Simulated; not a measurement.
Unnamed-code input:

Unnamed-code input:
```yaml
crystal:
  lattice:
    - [4.073825866, 0.0, 0.0]
    - [0.0, 4.073825866, 0.0]
    - [0.0, 0.0, 4.073825866]
  atoms:
    - { symbol: Ag, position: [0.5, 0.5, 0.5] }
    - { symbol: Au, position: [0.5, 0.0, 0.0] }
    - { symbol: Au, position: [0.0, 0.5, 0.0] }
    - { symbol: Au, position: [0.0, 0.0, 0.5] }
kpoints:
  mp_grid: { grid: [10, 10, 10] }
basis: { xc_grid: 2 }
hamiltonian:
  xc: pbesol
  pseudopotentials: { kind: paw }
scf:
  occupations: { method: gaussian, width: 0.1 }
relax:
  f_tol: 0.002
  max_steps: 60
  cell: { stress_tol: 0.015 }
output: { eigenvalues: true }
```

Output (shortened):

```
Relaxation: its limit of steps is 60 (relax.max_steps)
Pseudopotentials: kind: paw
Pseudopotential: Ag, paw, valence charge 19
Pseudopotential: Au, paw, valence charge 19
Functional definition: PBEsol
Crystal: 4 atoms, lattice volume = 67.609 Å³
Basis set: ecut = 420 eV, 1357 PW (Γ), exchange–correlation on 60×60×60 points (8 copies of the dense FFT grid, shifted against one another)
Bands: 46, of which v1, the nominal top of the filled ones, is band 38 counted from 1 (37 counted from 0)
Symmetry: 48 space group operations
Space group: Pm-3m (ITA 221), of the structure as read, at distance tolerance 4.1e-5 Å
k-points: 56 of 1000
PAW frozen core: Ag, regenerated for the run's functional, and the local potential with it
PAW frozen core: Au, regenerated for the run's functional, and the local potential with it
Initial wavefunctions: pseudopotential atomic-orbital guess
Eigensolver: davidson
Functional: x = pbesol(κ = 0.804, μ = 0.12345679012345678), c = pbesol(β = 0.046)
all-band conjugate gradients solve this SCF's bands
SCF 1 converged in 7 iterations: F = -46543.725919 eV  dr2 = 2.04e-8
relax step   1: F+E_penalty+E_count = -46543.72591884 eV  Δ(F+E_penalty+E_count) = +0.000e0 eV  max|allowed force component| = 0.0 eV/Å  Δτ_max = 0.0000 Å  P = -0.124 GPa  Ω = 67.609 Å³  (7 SCF iters, dr2 threshold 1.00e-7 eV, accepted)
density extrapolation: transplant  |δρ|_rms = 4.398e-2 e/Å³  SAD shift = 3.733e-3 e/Å³
Crystal: 4 atoms, lattice volume = 67.457 Å³
Initial density: handed on by an earlier stage of this run
Initial wavefunctions: those handed on with the density
SCF 2 converged in 5 iterations: F = -46543.725910 eV  dr2 = 2.65e-8
relax step   2: F+E_penalty+E_count = -46543.72591016 eV  Δ(F+E_penalty+E_count) = +8.678e-6 eV  max|allowed force component| = 0.0 eV/Å  Δτ_max = 0.0000 Å  P = +0.237 GPa  Ω = 67.457 Å³  energy of the carried Pulay correction = +4.478e-5 eV  (5 SCF iters, …
density extrapolation: transplant  |δρ|_rms = 4.409e-2 e/Å³  SAD shift = 2.449e-3 e/Å³
Crystal: 4 atoms, lattice volume = 67.557 Å³
SCF 3 converged in 8 iterations: F = -46543.725955 eV  dr2 = 1.65e-12
relax step   3: F+E_penalty+E_count = -46543.72595473 eV  Δ(F+E_penalty+E_count) = -3.589e-5 eV  max|allowed force component| = 0.0 eV/Å  Δτ_max = 0.0000 Å  P =  0.000 GPa  Ω = 67.557 Å³  energy of the carried Pulay correction = +1.541e-5 eV  (8 SCF iters, accepted)
Crystal: 4 atoms, lattice volume = 67.557 Å³
Initial wavefunctions: pseudopotential atomic-orbital guess (no wavefunctions were taken with the density)
SCF 4 converged in 4 iterations: F = -46543.725933 eV  dr2 = 4.36e-13
relax step   4: F+E_penalty+E_count = -46543.72593281 eV  Δ(F+E_penalty+E_count) = +2.191e-5 eV  max|allowed force component| = 0.0 eV/Å  Δτ_max = 0.0000 Å  P = +0.000 GPa  Ω = 67.557 Å³  stress off target by 4.10e-5 GPa  SCF on the basis re-selected at this …
SCF converged after 4 iterations
Stability not checked: this state was not tested for a lower state beside it, because too few of the mixer's solves of this state at the end of the SCF gave a …
Free energy (F): -46543.725933 eV
Harris-Foulkes:  -46543.725933 eV  (|F-HF|=1.46e-11)
Internal energy: -46543.719202 eV  (E = F + TS)
E sigma→0 (E₀):  -46543.722567 eV
Entropy (-TS):   -0.006731 eV (-1.683 meV/atom)
Fermi energy:    19.804046 eV
--- Per-component energies (eV) ---
  E_band       = -852.098609
  E_kinetic    = 2341.545686
  E_local      = -7256.684946  (includes V_loc(G=0)·N_el)
  E_nonlocal   = 315.109023
  E_hartree    = 3154.251838
  E_xc         = -863.859831
  E_vxc        = -1058.770446  (∫ρ·V_xc dr)
  E_paw        = -32531.573329  (= ΣΔE_a)
  E_vpaw       = -1501.806251  (= ΣTr[D̂ρ^β])
  E_aug_tail   = 0.004632  (compensation charges beyond the density's cutoff)
  E_ewald      = -11703.763451
  E_core_change = 1.251176  (= ΣΔE_core)
  E_smearing   = -0.006731  (= −TS)
  E_closure    =  0.000000  (closes the sum)
  Σ components = -46543.725933   (vs F -46543.725933, Δ=0.00e0)
--- Forces (eV/Å), atoms counted from 1 ---
  atom   1  Ag     0.00000000     0.00000000     0.00000000
  atom   2  Au     0.00000000     0.00000000     0.00000000
  atom   3  Au     0.00000000     0.00000000     0.00000000
  atom   4  Au     0.00000000     0.00000000     0.00000000
  max |Σ_I F_I| component: 0.0 eV/Å
--- Stress (GPa, compression-positive) ---
        0.000041       0.000000       0.000000
        0.000000       0.000041       0.000000
        0.000000       0.000000       0.000041
  P = ⅓ Tr σ = 0.0000 GPa (0.000 kbar)
  The stress holds the Pulay correction. Without it, at fixed plane waves, as pw.x and ABINIT print it: P = -0.0471 GPa
  The stress includes an estimate of the error left by incomplete SCF convergence (largest component 0.0000 GPa).
--- Band table (eV; the first three rows and the last of 56) ---
  k-point 0: bands = ["-85.6763", "-85.6640", "-85.6640", "-71.9072", "-37.1528", "-37.1528", "-37.1528", "-37.0557", "-37.0557", "-37.0557", "-36.9993", "-36.9993", "-36.9993", "-35.4166", "-35.4166", "-35.4166", "10.2991", "12.8694", "12.9180", "12.9180", …
  k-point 1: bands = ["-85.6760", "-85.6642", "-85.6640", "-71.9072", "-37.1506", "-37.1506", "-37.1491", "-37.0562", "-37.0562", "-37.0558", "-37.0030", "-37.0008", "-37.0008", "-35.4170", "-35.4168", "-35.4168", "10.4137", "12.9311", "12.9686", "12.9947", …
  k-point 2: bands = ["-85.6752", "-85.6650", "-85.6640", "-71.9072", "-37.1445", "-37.1445", "-37.1382", "-37.0580", "-37.0580", "-37.0561", "-37.0140", "-37.0049", "-37.0049", "-35.4179", "-35.4171", "-35.4171", "10.7499", "13.0539", "13.1547", "13.2124", …
  k-point 55: bands = ["-85.6680", "-85.6680", "-85.6680", "-71.9072", "-37.2023", "-37.1345", "-37.1345", "-37.1345", "-37.0100", "-37.0100", "-37.0026", "-37.0026", "-37.0026", "-35.4163", "-35.4163", "-35.4163", "12.6141", "12.6141", "12.6141", "12.9923", …
  band table: 46 of 46 bands, residual norms ≤ 1.0e-3 eV
--- Relaxed structure (3 steps of the walk, 2 accepted, 1 SCFs on fresh bases) ---
  F+E_penalty+E_count = -46543.72593281 eV   max|allowed force component| = 0.0 eV/Å   (the final SCF, on the basis selected at the relaxed cell)
to start a new deck from the relaxed geometry:
  cell:  # Å, volume = 67.5568 Å³
    - [4.07276861424069, 0.0, 0.0]
    - [0.0, 4.07276861424069, 0.0]
    - [0.0, 0.0, 4.07276861424069]
  atoms:
    - { symbol: Ag, position: [0.5, 0.5, 0.5] }
    - { symbol: Au, position: [0.5, -1.460117997299816e-46, -3.583083686813507e-48] }
    - { symbol: Au, position: [-3.798078835982313e-46, 0.5, 3.583083686813509e-48] }
    - { symbol: Au, position: [-3.654745360549778e-46, -7.79320701881938e-47, 0.5] }
```

Cost: very roughly 40 core-seconds on shared cores.

The first step of the workflow began from a Materials Project structure, measured or hypothetical; the Crystallography Open Database copy checked does not list it. Its standing as an ambient phase is unchecked. The cell was relaxed with PBEsol under the symmetry of its start; its stability against distortions is not shown here. The run is not spin-polarised. Scalar-relativistic: spin–orbit coupling is off unless named, which matters more the heavier the elements.

Potentials: the later of the program's two PAW sets.

The unnamed code is a plane-wave DFT program.
